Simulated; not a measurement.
A run. Input:

Input:
```yaml
crystal:
  lattice:
    - [0.0, 2.1337623141, 2.1337623141]
    - [2.1337623141, 0.0, 2.1337623141]
    - [2.1337623141, 2.1337623141, 0.0]
  atoms:
    - { symbol: O, position: [0.0, 0.0, 0.0] }
    - { symbol: Zn, position: [0.5, 0.5, 0.5] }
kpoints:
  mp_grid: { grid: [11, 11, 11] }
hamiltonian:
  xc: r2scan
  pseudopotentials: { kind: paw }
scf:
  occupations: { method: fixed }
checkpoint: { read: static.run }
output: { bader: true, populations: true }
```

Output (shortened):

```
Pseudopotential: O, paw, valence charge 6
Pseudopotential: Zn, paw, valence charge 12
Functional definition: r2SCAN
Crystal: 2 atoms, lattice volume = 19.430 Å³
Basis set: ecut = 500 eV, 531 PW (Γ), exchange–correlation on 96×96×96 points (64 copies of the dense FFT grid, shifted against one another)
Bands: 13, of which v1, the nominal top of the filled ones, is band 9 counted from 1 (8 counted from 0)
Symmetry: 48 space group operations
Space group: Fm-3m (ITA 225), of the structure as read, at distance tolerance 2.7e-5 Å
k-points: 56 of 1331
Stability of the state it starts from, as read at its close in the unpolarized treatment …
iter 1 solved again at ethr=2.56e-8 eV; its pass at ethr=3.10e-3 eV (dr2=4.60e-6 eV) is discarded
SCF iter   1: F=—  HF=-3894.720371 eV  |F-HF|=—  |Δ(HF+E_count)|=         —  Δρ=3.23e-7  dr2=1.18e-11  dr2_τ=2.48e-12  ethr=2.56e-8  ⟨swp⟩=3.1  Hψ=5881  notcnv=0  defer=103
preconditioner: auto → none
SCF iter   2: F=-3894.720371 eV  HF=-3894.720371 eV  |F-HF|=9.09e-13  |Δ(HF+E_count)|=  3.38e-10  Δρ=2.16e-7  dr2=4.28e-12  dr2_τ=6.29e-13  ethr=1.00e-12  ⟨swp⟩=6.8  Hψ=3410  notcnv=0
SCF 1 converged in 2 iterations: F = -3894.720371 eV  dr2 = 4.28e-12
SCF converged after 2 iterations
Free energy (F): -3894.720371 eV
Harris-Foulkes:  -3894.720371 eV  (|F-HF|=9.09e-13)
Internal energy: -3894.720371 eV  (E = F + TS)
E sigma→0 (E₀):  -3894.720371 eV
Fermi energy:    9.788941 eV
--- Per-component energies (eV) ---
  E_band       = 73.595108
  E_kinetic    = 307.408073
  E_local      = -1709.878252  (includes V_loc(G=0)·N_el)
  E_nonlocal   = 673.510028
  E_hartree    = 705.128604
  E_xc         = -196.560261
  E_vxc        = -157.888379  (∫ρ·V_xc dr)
  E_paw        = -2017.032192  (= ΣΔE_a)
  E_vpaw       = -459.187031  (= ΣTr[D̂ρ^β])
  E_aug_tail   = 0.001116  (compensation charges beyond the density's cutoff)
  E_vtau       = 9.372394  (kinetic-family band-sum trace: ∫τ·v_τ [+ j·A + Jᵃ·Aᵃ] dr)
  E_ewald      = -1657.082926
  E_core_change = -0.214560  (= ΣΔE_core)
  E_smearing   =  0.000000  (= −TS)
  E_closure    =  0.000000  (closes the sum)
  Σ components = -3894.720371   (vs F -3894.720371, Δ=0.00e0)
  [band-id]    e_kinetic+e_local+e_nonlocal+2·e_hartree+e_vxc+e_vpaw+e_augmentation_tail+e_vtau = 73.595156   (vs E_band 73.595108, Δ=4.78e-5)
--- Band table (eV; the first three rows and the last of 56) ---
  k-point 0: bands = ["-9.7759", "4.8633", "4.8633", "4.8633", "5.0632", "5.0632", "8.3758", "8.3758", "8.3758", "11.3812", "28.6367", "28.6367", "28.6367"]
  k-point 1: bands = ["-9.6864", "4.7976", "4.8501", "4.8501", "4.9790", "4.9790", "7.7121", "8.5188", "8.5188", "12.1385", "26.0906", "28.1525", "28.1525"]
  k-point 2: bands = ["-9.4362", "4.4905", "4.6023", "4.6023", "5.0072", "5.0072", "6.7272", "8.8640", "8.8640", "13.4987", "23.6282", "26.8041", "26.8041"]
  k-point 55: bands = ["-8.2583", "3.9208", "4.1293", "4.2104", "5.3667", "5.4973", "6.2588", "6.4658", "7.8922", "17.5297", "20.8392", "21.2415", "23.3864"]
--- Löwdin populations: 2 sites ---
  site symbol       q [e]
     0      O      7.2820
     1     Zn     10.5624
  spilling = 0.008645 (of n_electrons = 18.000000)
--- Bader charges: 2 sites ---
  site symbol  charge [e]  shift [e]
     0      O     -1.3352     0.0065
     1     Zn      1.3352     0.0065
  shift: an alarm, by how much a part of what the PAW files miss would move the charge. Where it is large, compare
  with a run on PAW files of another source; a small one proves nothing
  estimated error of the sums over rays = 3.7e-4 e
```

Cost: around 18 core-seconds (rough) on shared cores.

This is a known high-pressure phase of the composition, computed here at zero pressure and temperature. The cell was relaxed with r²SCAN under the symmetry of its start; of distortions, only those at the zone centre were tested. The volume moved by 16 % from the start of the relaxation.

Potentials: the later of the program's two PAW sets.

The program is a plane-wave DFT code.
